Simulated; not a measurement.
MoSe2:
```cif
data_Mo2Se4
_chemical_formula_sum 'Mo2 Se4'
_space_group_name_H-M_alt 'P63/mmc'
_space_group_IT_number 194
_space_group_name_Hall '-P 6c 2c'
_cell_length_a 3.27706
_cell_length_b 3.27706
_cell_length_c 12.73290
_cell_angle_alpha 90.000
_cell_angle_beta 90.000
_cell_angle_gamma 120.000
loop_
_atom_site_label
_atom_site_type_symbol
_atom_site_symmetry_multiplicity
_atom_site_Wyckoff_symbol
_atom_site_fract_x
_atom_site_fract_y
_atom_site_fract_z
_atom_site_occupancy
Mo1 Mo 2 d 0.66667 0.33333 0.25000 1
Se1 Se 4 f 0.33333 0.66667 0.11853 1
```

Relaxed at zero pressure with plane-wave PAW PBE+D3(BJ).

### Question
The volume is raised by 6 % and shape and atoms relax at that volume. What pressure results, and how do the axes share the change?

### Answer
-1.9 GPa; a 0.8 %, b 0.8 %, c 4.4 %; the energy rises by 8 meV/atom.

### Question
The gap sampled on the k-mesh is 0.77 eV before. And after?

### Answer
0.99 eV.

### Question
Give the new structure.

### Answer

Space group P6₃/mmc (No. 194); a = b = 3.3017 Å, c = 13.2959 Å, α = β = 90.00°, γ = 120.00°

```json
[
 {"atom": "Mo", "site": "2d", "symmetry": "-6m2", "x": "0.6667", "y": "0.3333", "z": "0.2500"},
 {"atom": "Se", "site": "4f", "symmetry": "3m.", "x": "0.3333", "y": "0.6667", "z": "0.1243"}
]
```

The phase is kept; no other phase was compared at this pressure.

Space group P6_3/mmc. The cell was relaxed with PBE+D3(BJ) under the symmetry of its start; phonons on a q-mesh show no instability. The run is not spin-polarised. Spin–orbit coupling is left out wherever it is not named.

Potentials: the later of the program's two PAW sets.
